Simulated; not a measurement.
## Hf2NS2 as a free-standing sheet: computed properties

Hf₂NS₂:
```
CELL_PARAMETERS angstrom
      3.39673     0.00000     0.00000
     -1.69837     2.94166     0.00000
      0.00000     0.00000    38.00000
ATOMIC_POSITIONS crystal
  S  0.33333 0.66667 0.42598
  Hf 0.66667 0.33333 0.46647
  N  0.00000 0.00000 0.50000
  Hf 0.33333 0.66667 0.53353
  S  0.66667 0.33333 0.57402
```
The layer is periodic in x and y and isolated along z.

Method: DFT-r²SCAN+D4 with PAW potentials. Lattice and atoms are relaxed at this level; other levels are named.

### Structure

```json
{
 "In-plane lattice": "a = 3.397 Å",
 "distance_between_the_outermost_nuclei": "5.63 Å"
}
```

### Electronic structure

```json
{
 "electronic_character": "metallic",
 "work_function": "5.62 eV"
}
```

### Charges

```json
{
  "bader_charges": "S -1.09, Hf +2.09, N -1.98 e"
}
```

Space group P-3m1 (M2XT2 MXene (fcc sites)-type). The layer was typed in or built on a layer type; whether it exists free-standing was not checked. The r²SCAN+D4 relaxation kept the symmetry of its start; its stability against distortions is not shown here. The workflow began spin-polarised and lost its moments. Spin–orbit coupling is left out wherever it is not named.

Potentials: the later of the program's two PAW sets.
